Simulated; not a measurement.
An input (plane waves, PAW) for PtS-type AcS that has something wrong with it:

```yaml
crystal:
  lattice:
    - [4.4831073407, 0.0, 0.0]
    - [0.0, 4.4831073407, 0.0]
    - [0.0, 0.0, 7.4159361037]
  atoms:
    - { symbol: Ac, position: [0.0, 0.5, 0.0] }
    - { symbol: Ac, position: [0.5, 0.0, 0.5] }
    - { symbol: S, position: [0.0, 0.0, 0.25] }
    - { symbol: S, position: [0.0, 0.0, 0.75] }
basis:
  ecutwfc: 600
  ecutrho_ratio: 5
kpoints:
  mp_grid: { grid: [1, 1, 1] }
hamiltonian:
  xc: pbesol
scf:
  occupations: { method: gaussian, width: 0.05 }
  max_iter: 60
output:
  forces: true
  stress: true
```

Launched as:
```sh
dft run input.yaml --threads 4 --pin off --max-ram 4096MiB --backend cpu --events-out ev --progress --plain --runs-dir out
```

What is wrong with it?

One k-point for a small cell. Against the sound input: kpoints.mp_grid.grid: [8, 8, 4] → [1, 1, 1] (the cap on iterations is only a precaution).

What the program printed:

```
SCF iter   1: F=—  HF=-33494.885738 eV  |F-HF|=—  |Δ(HF+E_count)|=         —  Δρ=2.51e-2  dr2=1.46e0
SCF iter   2: F=—  HF=-33494.511163 eV  |F-HF|=—  |Δ(HF+E_count)|=   3.75e-1  Δρ=1.40e-2  dr2=4.72e-1
SCF iter   3: F=—  HF=-33494.386694 eV  |F-HF|=—  |Δ(HF+E_count)|=   1.24e-1  Δρ=2.26e-3  dr2=8.86e-3
SCF iter   4: F=—  HF=-33494.390236 eV  |F-HF|=—  |Δ(HF+E_count)|=   3.54e-3  Δρ=4.97e-4  dr2=6.97e-4
SCF iter   5: F=—  HF=-33494.390731 eV  |F-HF|=—  |Δ(HF+E_count)|=   4.95e-4  Δρ=1.42e-4  dr2=5.17e-5
SCF iter   6: F=—  HF=-33494.390746 eV  |F-HF|=—  |Δ(HF+E_count)|=   1.52e-5  Δρ=5.34e-5  dr2=5.18e-6
SCF iter   7: F=—  HF=-33494.390747 eV  |F-HF|=—  |Δ(HF+E_count)|=   1.07e-6  Δρ=8.35e-6  dr2=1.64e-7
SCF iter   8: F=-33494.390747 eV  HF=-33494.390747 eV  |F-HF|=1.22e-9  |Δ(HF+E_count)|=   9.14e-8  Δρ=1.70e-6  dr2=5.41e-9
```

```
SCF 1 converged in 8 iterations: F = -33494.390747 eV  dr2 = 5.41e-9
SCF converged after 8 iterations
Free energy (F): -33494.390747 eV
E sigma→0 (E₀):  -33494.390747 eV
Fermi energy:    7.865743 eV
--- Forces (eV/Å), atoms counted from 1 ---
  atom   1  Ac     0.00000000     0.00000000     0.00000000
  atom   2  Ac     0.00000000     0.00000000     0.00000000
  atom   3  S      0.00000000     0.00000000     0.00000000
  atom   4  S      0.00000000     0.00000000     0.00000000
--- Stress (GPa, compression-positive) ---
        3.072358       0.000000       0.000000
        0.000000       3.072358       0.000000
        0.000000       0.000000     -10.220095
  P = ⅓ Tr σ = -1.3585 GPa (-13.585 kbar)
```

The run converged all the same, so nothing but a comparison shows the fault. Its energy lies -359 meV/atom from the sound one.  The run before the change (PBEsol, 600 eV, 8×8×4 mesh) gave:

```tsv
run	P (GPa)	gap on the mesh (eV)	cell moment (μB)	largest force component (eV/Å)
sound	0.0	metal	–	0.000
spoiled	-1.4	1.36	–	0.000
```

The structure was built from a prototype; whether the compound forms in it isn't claimed.

Cost: of two timed runs behind this (inputs of 4 atoms), the shorter took 0.78 s of wall time and the longer 35 s, on 4 threads (processor not recorded). Among them: PBEsol single point, 35 s. The program was a development build.
